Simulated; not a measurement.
Formation energies at 0 K from plane-wave PAW r²SCAN, against the elements in the same set-up, with no fitted corrections:

| phase | ΔH_f (eV/atom) |
|---|---|
| TeMo, NiAs type | 0.211 |
| Te2Mo, P6_3/mmc (Te on 4f, Mo on 2c) | -0.304 |
| Te4Mo3, R-3 (Te on 6c, Te on 18f, Mo on 18f) | -0.303 |

### Question
Is Te4Mo3, R-3 (Te on 6c, Te on 18f, Mo on 18f) stable against these phases and the elements?

### Answer
The lowest competing mixture is 0.86 Te2Mo + 0.14 Mo (fractions of atoms) at -0.260 eV/atom, so it lies 43 meV/atom below it and is stable within this set. The full set behind this holds at least three quarters of the ordered compounds of these elements in the selection from the Crystallography Open Database that was checked; others could change the result.

Standing as an ambient phase not checked: Te4Mo3, R-3 (Te on 6c, Te on 18f, Mo on 18f); TeMo, NiAs type. Weakly bound layers, chains or molecules computed without a dispersion correction, so cells and soft constants are ill determined: Te2Mo, P6_3/mmc (Te on 4f, Mo on 2c). All cells were relaxed under the symmetry of their starts (and spin orders); stability against distortions was not tested throughout. Rows with no word on spin ran without spin polarisation. Spin–orbit coupling is left out wherever it is not named.

Potentials: the later of the program's two PAW sets.

Formation energies count from the lowest solids of the elements computed at the same level, not from gases.
